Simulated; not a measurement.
According to r²SCAN (plane waves, PAW), BPO4 in the tetragonal phase (I-4; B on 2d, P on 2a, O on 8g) relaxes to a = 4.351 Å, c = 6.660 Å. B has 4 nearest neighbours from 1.46 Å (tetrahedral); P has 4 nearest neighbours from 1.53 Å (tetrahedral); O has 2 nearest neighbours from 1.46 Å (bent). Its formation energy from the elements is -2450 meV/atom, with no fitted shifts.

It is gapped at this level: 8.25 eV (indirect). The valence maximum lies at M and the conduction minimum at Γ.

The workflow started from a Materials Project entry (that database holds measured and hypothetical structures alike); the Crystallography Open Database files this formula in space group No. 82, but the cells were not matched. Whether it is the stable phase at ambient conditions was not checked. Symmetry was held in the r²SCAN relaxation; its stability against distortions is not shown here. The references are the lowest solids computed at this level, not always the standard phases (solids in place of the gases).

Potentials: the earlier of the program's two PAW sets. The files were generated under PBE; for other functionals the program regenerates the frozen cores, and for LDA and PBEsol the local potential too.
